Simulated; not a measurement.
SnF3 in space group Fm-3m (No. 225; Sn on 4b, Sn on 4a, F on 24e) at seven volumes, plane-wave PAW r²SCAN, cubic cell fixed and atoms relaxed at each. One row is withheld.

```tsv
V (Å³/atom)	P (GPa)	gap on the k-mesh (eV)
18.739	6.67	2.74
19.357	?	?
19.975	1.82	3.18
20.592	0.01	3.38
21.210	-1.48	3.56
21.828	-2.70	3.74
22.446	-3.67	3.91
```

Question: Fit the shown pressures and predict the withheld one.

Answer: P = (3/2)B₀(x^(7/2) − x^(5/2))[1 + (3/4)(B′ − 4)(x − 1)] with x = (V₀/V)^(2/3). Least squares on the six rows gives V₀ = 20.595 Å³/atom, B₀ = 54.3 GPa, B′ = 5.56. At V = 19.357, x = 1.0422 and P = 4.00 GPa. The run itself gave 4.03 GPa.

Question: Do the same for the gap.

Answer: A parabola in y = ln(V/V₀) gives E_g = 3.38 + (6.4)y + (-3)y² eV; at y = -0.0620 that is 2.97 eV. The run gave 2.97 eV.

The first step of the workflow began from a Materials Project structure, measured or hypothetical; the Crystallography Open Database files this formula in space group No. 225, but the cells were not matched. Whether it is the stable phase at ambient conditions was not checked. Symmetry was held in the r²SCAN relaxation; its stability against distortions is not shown here. Scalar-relativistic: spin–orbit coupling is off unless named, which matters more the heavier the elements.

Potentials: the later of the program's two PAW sets.
